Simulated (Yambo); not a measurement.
```
SiO2
1.0
    5.23281     0.00000     0.00000
   -2.61640     4.53175     0.00000
    0.00000     0.00000     8.53982
O Si
8 4
Direct
  0.00000   0.50000   0.00000
  0.50000   0.00000   0.50000
  0.50000   0.50000   0.00000
  0.00000   0.50000   0.50000
  0.50000   0.00000   0.00000
  0.50000   0.50000   0.50000
  0.66667   0.33333   0.75000
  0.33333   0.66667   0.25000
  0.66667   0.33333   0.93756
  0.33333   0.66667   0.06244
  0.33333   0.66667   0.43756
  0.66667   0.33333   0.56244
```

Response from Yambo on norm-conserving LDA (Quantum ESPRESSO, 84 Ry, no spin-orbit coupling) bands: 3×3×2 mesh, 149 bands, 3 Ry local-field block, 0.2 eV broadening.

Problem. Give the static electronic dielectric constant without and with local fields along each axis.

Solution. 
```
field along  ε(0), independent particles  ε(0), RPA with local fields  refractive index √ε
-----------  ---------------------------  ---------------------------  -------------------
x                                   2.17                         2.04                 1.43
z                                   2.16                         2.04                 1.43
```
Electronic (clamped-ion) response only. LDA gaps are usually too small, which raises these values. Convergence of the RPA response with its 3×3×2 mesh was not tested. x, y and z are Cartesian axes of the cell as given.

Geometry of the Materials Project entry, not relaxed at this level.

This is not the ordinary phase of the substance.
